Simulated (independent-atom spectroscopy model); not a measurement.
Simulated: specular X-ray reflectivity by Parratt recursion with Névot-Croce roughness and Henke factors; no beam divergence or background; θ is the grazing angle of incidence, not 2θ. Photon energy 10000 eV (λ = 1.2398 Å).

Problem. A film of AlN lies on SiO₂ (density 2.2 g/cm³, roughness 0.8 nm). What thickness, density and surface roughness give this curve?

```
θ (°)  log₁₀ R
 0.08     0.00
 0.11     0.00
 0.14    -0.01
 0.17    -0.01
  0.2    -0.10
 0.23    -0.88
 0.26    -1.26
 0.29    -1.32
 0.32    -1.95
 0.35    -2.10
 0.38    -1.96
 0.41    -2.23
 0.44    -2.72
 0.47    -2.62
  0.5    -2.54
 0.53    -2.78
 0.56    -3.18
 0.59    -3.09
 0.62    -2.99
 0.65    -3.17
 0.68    -3.52
 0.71    -3.51
 0.74    -3.38
 0.77    -3.50
  0.8    -3.79
 0.83    -3.87
 0.86    -3.74
 0.89    -3.79
 0.92    -4.02
 0.95    -4.17
 0.98    -4.08
 1.01    -4.07
 1.04    -4.23
 1.07    -4.42
  1.1    -4.39
 1.13    -4.34
 1.16    -4.45
 1.19    -4.63
 1.22    -4.66
 1.25    -4.62
 1.28    -4.67
 1.31    -4.82
 1.34    -4.91
 1.37    -4.88
  1.4    -4.90
 1.43    -5.01
 1.46    -5.12
 1.49    -5.13
 1.52    -5.14
 1.55    -5.21
 1.58    -5.32
 1.61    -5.36
 1.64    -5.37
 1.67    -5.42
  1.7    -5.51
 1.73    -5.58
 1.76    -5.60
 1.79    -5.64
 1.82    -5.71
 1.85    -5.78
```

Solution. The curve was made with thickness 27 nm, density 3.12 g/cm³ and roughness 0.4 nm. In a fit the fringe spacing fixes the thickness, the fringe contrast, and the critical angle where the film's is the higher one, the density, and the decay at high angle the roughness. Three successive clear minima on this grid, from 1.07° to 1.34°, give λ/(2Δsin θ) ≈ 26 nm without a refraction correction.
